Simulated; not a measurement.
ZrRh:
```xyz
2
Lattice="3.2794 0.0000 0.0000 0.0000 3.2794 0.0000 0.0000 0.0000 3.2794" Properties=species:S:1:pos:R:3 pbc="T T T"
Rh     0.0000     0.0000     0.0000
Zr     1.6397     1.6397     1.6397
```

Relaxed with r²SCAN.

Task: Map the electron localisation function on the plane through (0.000, 0.000, 0.000) spanned by u = [1, 0, 0] and v = [0, 1, 1] in lattice vectors, from plane-wave PAW r²SCAN.

Result: x is the fraction of u, y of v (the angle between them is 90°; rows are the nearest grid lines); atoms in the plane: Rh at (0.00, 0.00), Zr at (0.50, 0.50).
```
|@@@#=::-=-::=#@@@|
|@@%#=::-=-::=#%@@|
|@@%*-::-=-::-*%@@|
|%#*+-:-===-:-+*#%|
|++=-:-------:-=++|
|----::.....::----|
|---::.......::---|
|=--...-+*+-...--=|
|=-:..+%@@@%+..:-=|
|-:..=%@@@@@%=..:-|
|:. .*@@#+#@@*. .:|
|.. :#@%: :%@#: ..|
|.. :#@%: :%@#: ..|
|:. .*@@#+#@@*. .:|
|-:..=%@@@@@%=..:-|
|=-:..+%@@@%+..:-=|
|=--...-+*+-...--=|
|---::.......::---|
|----::.....::----|
|++=-:-------:-=++|
|%#*+-:-===-:-+*#%|
|@@%*-::-=-::-*%@@|
|@@%#=::-=-::=#%@@|
|@@@#=::-=-::=#@@@|
```
Scale: ten equal steps from 0.049 (start of ' ') to 0.812 (end of '@'), in the order ' .:-=+*#%@'; x runs from 0.000 to 1.00, y from 0.000 (bottom) to 1.00 (top).

The density is the valence pseudo-density with augmentation charge, so density and ELF within about 1 Å of a nucleus are not all-electron values.

Space group Pm-3m (CsCl type). The workflow started from an entry of the Crystallography Open Database (COD), which files this formula under 2 space groups. Its standing as an ambient phase is unchecked. The r²SCAN relaxation kept the symmetry of its start; of distortions, only those at the zone centre were tested. The run is not spin-polarised.

Potentials: the later of the program's two PAW sets.
